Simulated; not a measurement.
Tb3GaC:
```
CELL_PARAMETERS angstrom
      4.85961     0.00000     0.00000
      0.00000     4.85961     0.00000
      0.00000     0.00000     4.85961
ATOMIC_POSITIONS crystal
  Tb 0.50000 0.00000 0.00000
  Tb 0.00000 0.50000 0.00000
  Tb 0.00000 0.00000 0.50000
  Ga 0.50000 0.50000 0.50000
  C  0.00000 0.00000 0.00000
```
The run started spin-polarised and ended ferromagnetic.

Relaxed with r²SCAN. Special points in fractions of this cell's reciprocal vectors: Γ (0.000, 0.000, 0.000); X (0.000, 0.500, 0.000); M (0.500, 0.500, 0.000); R (0.500, 0.500, 0.500).

Task: List the band energies nearest the Fermi level at these points for r²SCAN (plane waves, PAW).

Result: In eV from the Fermi level; about four levels below and three above (degenerate sets whole), none deeper than 8.9 eV; points with the same levels are listed once.

```csv
k,below,above
Γ ↑,-0.31 -0.31 -0.31 -0.07 -0.07 -0.07,2.11 2.11 2.11
X ↑,-0.77 -0.77 -0.54 -0.54,0.23 0.91 2.25
M ↑,-1.51 -1.34 -1.34 -0.88,1.88 1.88 2.06 2.06
R ↑,-3.68 -0.25 -0.25 -0.25,1.41 1.41 1.41
Γ ↓,-0.28 -0.28 -0.28 -0.08 -0.08,0.44 0.44 0.44
X ↓,-0.28 -0.28 -0.23 -0.23,0.81 1.01 1.01
M ↓,-0.63 -0.38 -0.31 -0.22,1.00 1.02 1.02
R ↓,-0.12 -0.09 -0.09 -0.09,1.01 1.01 1.01
```

Space group Pm-3m (anti-perovskite). The workflow started from a Materials Project entry (that database holds measured and hypothetical structures alike); the Crystallography Open Database copy checked does not list it. Its standing as an ambient phase is unchecked. The cell was relaxed with r²SCAN under the symmetry of its start; whether a distortion lowers the energy is not shown. The final state is ferromagnetic, the only order run, not a proven ground state. The 4f shell is in the valence, and the state reached may lie above the lowest one. Other orbital occupations within this spin state were not tried. No Hubbard U is applied. Spin–orbit coupling is left out wherever it is not named.

Potentials: the later of the program's two PAW sets.
